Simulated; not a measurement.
GaPd₃N:
```yaml
crystal:
  lattice:
    - [4.08506, 0.00000, 0.00000]
    - [0.00000, 4.08506, 0.00000]
    - [0.00000, 0.00000, 4.08506]
  atoms:
    - { symbol: Ga, position: [0.00000, 0.00000, 0.00000] }
    - { symbol: Pd, position: [0.00000, 0.50000, 0.50000] }
    - { symbol: Pd, position: [0.50000, 0.00000, 0.50000] }
    - { symbol: Pd, position: [0.50000, 0.50000, 0.00000] }
    - { symbol: N, position: [0.50000, 0.50000, 0.50000] }
```

Relaxed with PBEsol. Special points in fractions of this cell's reciprocal vectors: Γ (0.000, 0.000, 0.000); X (0.000, 0.500, 0.000); M (0.500, 0.500, 0.000); R (0.500, 0.500, 0.500).

List the band energies nearest the Fermi level at these points for plane-wave PAW PBEsol.

In eV from the Fermi level; about four levels below and three above (degenerate sets whole), none deeper than 8.9 eV; points with the same levels are listed once.

| k | below | above |
|---|---|---|
| Γ | -1.18 -1.17 -1.17 -1.17 | 0.70 1.28 1.28 1.28 |
| X | -2.07 -1.17 -1.09 -1.09 | 0.85 1.19 3.70 3.70 |
| M | -1.68 -0.50 -0.50 -0.28 | 2.61 3.70 3.70 |
| R | -2.12 -2.12 -2.12 -1.32 -1.32 -1.32 | 0.09 1.27 1.27 1.27 |

Space group Pm-3m (anti-perovskite). The start of the workflow was typed in or built on a structure type; neither database checked (COD, Materials Project) lists it. Whether it is the stable phase at ambient conditions was not checked. Symmetry was held in the PBEsol relaxation. At this level the phase is dynamically unstable (imaginary phonons). The run is not spin-polarised. Spin–orbit coupling is left out wherever it is not named.

Potentials: the earlier of the program's two PAW sets. The files were generated under PBE; for other functionals the program regenerates the frozen cores, and for LDA and PBEsol the local potential too.
